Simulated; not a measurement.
Relaxed structure of ethylene carbonate on the (010) surface of P, one molecule per 55.4 Å² (the molecule's atoms stand last):

```xyz
26
Lattice="6.6450 0.0000 0.0000 0.0000 8.3337 0.0000 0.0000 0.0000 23.2728" Properties=species:S:1:pos:R:3 pbc="T T T"
P     1.6613    3.8673    8.0000
P     1.6613    8.0341    8.0000
P     4.9838    3.8673    8.0000
P     4.9838    8.0341    8.0000
P     3.3225    2.3830    8.0000
P     3.3225    6.5499    8.0000
P     0.0000    2.3830    8.0000
P     0.0000    6.5499    8.0000
P     4.9855    0.2995   10.1489
P     4.9867    4.4717   10.1529
P     1.6626    0.3074   10.1453
P     1.6576    4.4686   10.1541
P     3.3256    1.7806   10.1455
P     3.3210    5.9413   10.1472
P    -0.0015    1.7823   10.1564
P     0.0005    5.9538   10.1552
O    -0.1813    8.3885   13.3871
C     1.0221    8.4161   13.4708
O     1.7630    9.5575   13.4613
C     3.1468    9.2285   13.7358
C     3.2022    7.7230   13.4885
O     1.8129    7.3202   13.5913
H     3.3671    9.5045   14.7753
H     3.7861    9.8027   13.0577
H     3.5618    7.4688   12.4816
H     3.7848    7.1759   14.2348
```

Theory: DFT PBE+D3(BJ), scalar-relativistic, plane waves, PAW. Cutoff 420 eV; k points 3×3×1 on the computed 26-atom cell (Γ-centred); Gaussian smearing, width 0.10 eV; no spin polarisation. The cell repeats along c with a dipole correction in the vacuum.

The slab and the molecular layer are also computed alone at these places.

(1) How does the adsorption energy per molecule split into interaction and deformation?

(2) How much charge moves across the plane at z = 11.32 Å, midway between slab and molecule?

(3) How does the density difference (whole less rigid parts, positive where electrons gather), summed over the plane, run along c?

Answers

(1) E_ads = -0.632 eV: interaction of the rigid parts -0.408 eV, deformation of the slab +0.006 eV, deformation of the molecule with its lateral interactions -0.230 eV.

(2) No net charge (under 0.01 e); half the integral of |Δρ| is 0.09 e.

(3)
```csv
z (Å),Δρ (e/Å)
6.11,0.000
6.25,0.001
6.40,0.001
6.55,0.001
6.69,0.001
6.98,0.001
7.13,0.001
7.27,0.001
7.42,0.000
7.56,-0.001
7.71,-0.002
7.85,-0.003
8.00,-0.003
8.15,-0.001
8.29,0.000
8.58,0.002
8.73,0.002
8.87,0.002
9.02,0.001
9.16,0.000
9.31,-0.002
9.45,-0.003
9.60,-0.003
9.75,-0.002
9.89,0.001
10.18,0.009
10.33,0.011
10.47,0.011
10.62,0.008
10.76,0.005
10.91,0.002
11.05,0.001
11.20,0.001
11.35,0.003
11.49,0.004
11.78,0.006
11.93,0.004
12.07,0.000
12.22,-0.005
12.36,-0.010
12.51,-0.013
12.65,-0.013
12.80,-0.012
12.95,-0.009
13.09,-0.005
13.38,0.001
13.53,-0.001
13.67,-0.005
13.82,-0.007
13.96,-0.006
14.11,-0.003
14.25,0.000
14.40,0.002
14.55,0.002
14.69,0.002
14.98,0.002
15.13,0.002
15.27,0.001
15.42,0.001
15.56,0.001
15.71,0.001
15.85,0.000
16.00,0.000
16.15,0.000
16.29,0.000
16.58,0.000
16.73,0.000
16.87,0.000
17.02,0.000
17.16,0.000
```

Wall-clock times, where recorded: PBE+D3(BJ) single point (3 runs, 10 to 26 atoms), 6.5 to 14 s each on 4 threads; PBE+D3(BJ) cell relaxation (4 atoms), 1.7 min on one thread; PBE+D3(BJ) relaxation (5 runs, 10 to 26 atoms), 20 s to 12 min each on 2 to 4 threads. They ran on various Arm Neoverse and Intel Xeon processors. Launch command of the longest: `dft run input.yaml --threads 4 --pin off --max-ram 10240MiB --backend cpu --events-out ev --progress --plain --runs-dir out`. This isn't a like-for-like benchmark. The hosts were shared, so the times are rough. The program was a development build.
